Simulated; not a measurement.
Starting cell, YN (rock salt):

```
CELL_PARAMETERS angstrom
      0.00000     4.85616     4.85616
      2.42808     2.42808     4.85616
      2.42808     2.42808     0.00000
ATOMIC_POSITIONS crystal
  Y  0.00000 0.00000 0.00000
  Y  0.50000 0.00000 0.00000
  N  0.00000 0.50000 0.50000
  N  0.50000 0.50000 0.50000
```

A phonon eigenvector at X = (0.5, 0.5, 0.0) is frozen into this cell: atom i moves by Q times the vector below, so Q is the largest atomic displacement, in Å. The cell is held. It is one choice among 2 degenerate patterns. (q is in reciprocal vectors of the primitive cell; the cell shown is doubled to hold the pattern.)

```
atom      x       y      z
----  -----  ------  -----
Y1    0.000   1.000  0.000
Y2    0.000  -1.000  0.000
N3    0.000   0.458  0.000
N4    0.000  -0.458  0.000
```

Method: PBEsol (plane waves to 420 eV, PAW, scalar-relativistic). k mesh 12×12×12 (Γ-centred), Fermi-Dirac smearing 0.05 eV. Energies are smeared free energies. The relaxation of YN began in P3_121 and ended in this group. YN is run without spin polarisation. YN was relaxed with its symmetry unable to fall. The zero of ΔE is the undisplaced structure.

```
Q (Å)    ΔE (meV/cell)
-------  -------------
-0.1000          110.7
-0.0833       withheld
-0.0667           45.9
-0.0500           24.9
-0.0333           10.7
-0.0167            2.6
0.0000             0.0
0.0167             2.6
0.0333            10.7
0.0500            24.9
0.0667            45.9
0.0833        withheld
0.1000           110.7
```

Problem. Fit an even polynomial form (powers 2, 4) to the given rows and predict ΔE at Q = 0.0833.

Solution. Least squares on the 11 given rows: ΔE = (9647)·Q² + (142600)·Q⁴, in meV/cell with Q in Å; root-mean-square residual 0.12 meV/cell. At 0.0833 the fit gives 73.8 meV/cell; the calculation gives 74.2 meV/cell, so the interpolation is off by -0.4 (-0.5 %). The quadratic term alone would give 66.9 meV/cell.

(A displaced cell: forces are minus the slopes of the energy, force constants its curvatures, and phonons follow from these.)
